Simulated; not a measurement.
Mn₃GeN (anti-perovskite), relaxed with PBEsol (plane waves, PAW): a = b = c = 3.7159 Å, α = β = γ = 90.00°.

| Property | Result |
|---|---|
| ΔH_f (eV/atom) | -0.30 |
| B₀ by P(V) fit (GPa) | 262 |
| spin order, net moment (μB/atom) | ferromagnetic; net 0.42 |

**Question.** The same phase is relaxed and computed with PBE in the same code. What are the cell and these values now?

**Answer.** a = b = c = 3.764 Å, α = β = γ = 90.00°.

- ΔH_f (eV/atom) = -0.19
- B₀ by P(V) fit (GPa) = 226
- spin order, net moment (μB/atom) = ferromagnetic; net 0.48

Spin orders computed, not proven ground states: Mn3GeN, anti-perovskite with PBEsol ferromagnetic; Mn3GeN, anti-perovskite with PBE ferromagnetic. Typed or built starts, not in the databases checked: Mn3GeN, anti-perovskite. All cells were relaxed under the symmetry of their starts (and spin orders); stability against distortions was not tested throughout. Scalar-relativistic: spin–orbit coupling is off unless named, which matters more the heavier the elements.

Potentials: the later of the program's two PAW sets.

The program is a plane-wave DFT code.

Formation energies count from the lowest solids of the elements computed at the same level, not from gases.
